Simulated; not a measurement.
LuAlN2:
```cif
data_Al4Lu4N8
_chemical_formula_sum 'Lu4 Al4 N8'
_space_group_name_H-M_alt 'Pna21'
_space_group_IT_number 33
_space_group_name_Hall 'P 2c -2n'
_cell_length_a 5.90863
_cell_length_b 6.94081
_cell_length_c 5.22480
_cell_angle_alpha 90.000
_cell_angle_beta 90.000
_cell_angle_gamma 90.000
loop_
_space_group_symop_operation_xyz
  'x, y, z'
  '-x, -y, z+1/2'
  '-x+1/2, y+1/2, z+1/2'
  'x+1/2, -y+1/2, z'
loop_
_atom_site_label
_atom_site_type_symbol
_atom_site_symmetry_multiplicity
_atom_site_Wyckoff_symbol
_atom_site_fract_x
_atom_site_fract_y
_atom_site_fract_z
_atom_site_occupancy
Lu1 Lu 4 a 0.40067 0.12276 0.48017 1
Al1 Al 4 a 0.07280 0.12634 0.99604 1
N1 N 4 a 0.10572 0.64678 0.41178 1
N2 N 4 a 0.04952 0.10350 0.35803 1
```

Relaxed at zero pressure with plane-wave PAW PBE.

Task: The volume is lowered by 6 % and shape and atoms relax at that volume. What pressure results, and how do the axes share the change?

Result: 10.2 GPa; a -2.0 %, b -0.7 %, c -3.4 %; the energy rises by 25 meV/atom.

Task: The gap sampled on the k-mesh is 2.91 eV before. And after?

Result: 2.80 eV.

Task: Give the new structure.

Result: 
Space group Pna2₁ (No. 33); a = 5.7893 Å, b = 6.8899 Å, c = 5.0496 Å, α = 90.00°, β = 90.00°, γ = 90.00°

```tsv
atom	site	symmetry	x	y	z
Lu	4a	1	0.4016	0.1224	0.4755
Al	4a	1	0.0727	0.1271	0.9934
N	4a	1	0.1050	0.6473	0.4153
N	4a	1	0.0469	0.1034	0.3618
```

The phase is kept; no other phase was compared at this pressure.

Space group Pna2_1. The start of the workflow was typed in or built on a structure type; neither database checked (COD, Materials Project) lists it. Its standing as an ambient phase is unchecked. Symmetry was held in the PBE relaxation; whether a distortion lowers the energy is not shown. Spin–orbit coupling is left out wherever it is not named.

Potentials: the earlier of the program's two PAW sets.
